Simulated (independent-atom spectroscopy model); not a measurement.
**Ion backscattering of Cs₂NaPbF₆**

Material: Cs₂NaPbF₆, density 5.018 g/cm³ (from a DFT-relaxed cell). Calculated for a thin film: kinematic factor at the mean atomic weight, Rutherford cross section in the laboratory frame with L'Ecuyer screening, area = atoms × cross section. Energy loss, isotope splitting and nuclear resonances are left out, resolution is ideal, and atoms about as light as the ion give no peak.

Conditions: 0.1 MeV ¹H ions, scattering angle 170°.

```tsv
energy (keV)	assignment	relative intensity	kinematic factor	cross section (b/sr)
81.0	F	8.6	0.8100	10.5
84.0	Na	2.1	0.8403	15.7
97.0	Cs	97.8	0.9704	357
98.1	Pb	100.0	0.9809	730
```

Problem. How do the shares of the listed intensity compare with the atomic fractions?

Solution. Pb: 47.9 % of the intensity, 10.0 % of the atoms; Cs: 46.9 % of the intensity, 20.0 % of the atoms; F: 4.1 % of the intensity, 60.0 % of the atoms; Na: 1.0 % of the intensity, 10.0 % of the atoms. The Rutherford cross section grows roughly as Z².
